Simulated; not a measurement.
A starting guess for SiGe:

```xyz
8
Lattice="3.9205 0.0000 0.0000 0.0000 3.9205 0.0000 0.0000 0.0000 11.0890" Properties=species:S:1:pos:R:3 pbc="T T T"
Si     0.9801     0.0000     3.5079
Si     0.9801     1.9603     4.8656
Si     2.9404     1.9603     6.2234
Si     2.9404     0.0000     7.5811
Ge     0.9801     0.0000     8.9673
Ge     0.9801     1.9603    10.3818
Ge     2.9404     1.9603     0.7072
Ge     2.9404     0.0000     2.1217
```

### Question
What pressure and largest force component does PBE in a plane-wave PAW code find here?

### Answer
2.6 GPa and 0.33 eV/Å.

### Question
Cell and atoms are relaxed under the start's symmetry. What changes?

### Answer
The volume grows by 3.3 % and the energy changes by -9 meV/atom; space group Pmma. Structure at the end of this first relaxation, on a coarse k-mesh:
```xyz
8
Lattice="3.9682 0.0000 0.0000 0.0000 3.9650 0.0000 0.0000 0.0000 11.1880" Properties=species:S:1:pos:R:3 pbc="T T T"
Si     0.9920     0.0000     3.5881
Si     0.9920     1.9825     4.9233
Si     2.9761     1.9825     6.2646
Si     2.9761     0.0000     7.5998
Ge     0.9920     0.0000     8.9949
Ge     0.9920     1.9825    10.4596
Ge     2.9761     1.9825     0.7284
Ge     2.9761     0.0000     2.1931
```

The start of the workflow was typed in or built on a structure type; neither database checked (COD, Materials Project) lists it. Its standing as an ambient phase is unchecked. The cell was relaxed with PBE under the symmetry of its start; whether a distortion lowers the energy is not shown.

Potentials: the later of the program's two PAW sets.
